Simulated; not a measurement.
BaSi₂ (space group P-3m1)

```xyz
3
Lattice="4.0353 0.0000 0.0000 -2.0176 3.4947 0.0000 0.0000 0.0000 5.1990" Properties=species:S:1:pos:R:3 pbc="T T T"
Ba     0.0000     0.0000     0.0000
Si     2.0176     1.1649     2.9058
Si     0.0000     2.3298     2.2932
```

Equation-of-state scan: isotropic scaling of the cell above, V₀ being its volume. The atoms relax within the cell's symmetry.

All values below come from PBEsol (plane waves to 420 eV, PAW, scalar-relativistic). k mesh 13×13×9 (Γ-centred), Fermi-Dirac smearing 0.05 eV. E stands for the smeared free energy. Stress and pressure are positive under compression. With the shape held, the modulus is that of even scaling; a crystal free to change shape is softer. BaSi2 was relaxed with its symmetry unable to fall. This structure of BaSi2 comes from the Materials Project and wasn't matched to a measured cell, so whether it has been observed is unchecked; the measured ambient cells at hand have space group No. 62. The zero of ΔE is the relaxed starting cell. The last digit holds for this mesh only.

| V (Å³/atom) | ΔE (meV/atom) |
|---|---|
| 20.529 | 160.0 |
| 21.180 | 105.0 |
| 21.832 | 63.6 |
| 22.484 | 33.9 |
| 23.136 | 14.3 |
| 23.787 | 3.4 |
| 24.439 | 0.0 |
| 25.091 | 3.0 |
| 25.742 | 11.5 |
| 26.394 | 24.6 |
| 27.046 | withheld |
| 27.697 | 62.3 |
| 28.349 | 85.8 |

### Question
Fit a third-order Birch-Murnaghan form (E₀, V₀, B₀, B₀′ free) to the given rows and predict ΔE at V = 27.046.

### Answer
Least squares on the 12 given rows: ΔE = E₀ + (9V₀B₀/16)·y²·[2 + (B₀′ − 4)y], y = (V₀/V)^(2/3) − 1, with V₀ = 24.448 Å³/atom, B₀ = 58.53 GPa (160.2 GPa = 1 eV/Å³; the term in eV is multiplied by 1000), B₀′ = 4.70, E₀ = 0.07 meV/atom; root-mean-square residual 0.08 meV/atom. At 27.046 the fit gives 41.7 meV/atom; the calculation gives 41.7 meV/atom, the same to the digits shown. For the pressure the fit gives -4.7 GPa against the computed -4.6 GPa.

(Under strain, the slope of the energy per volume gives the stress and its curvature an elastic modulus.)
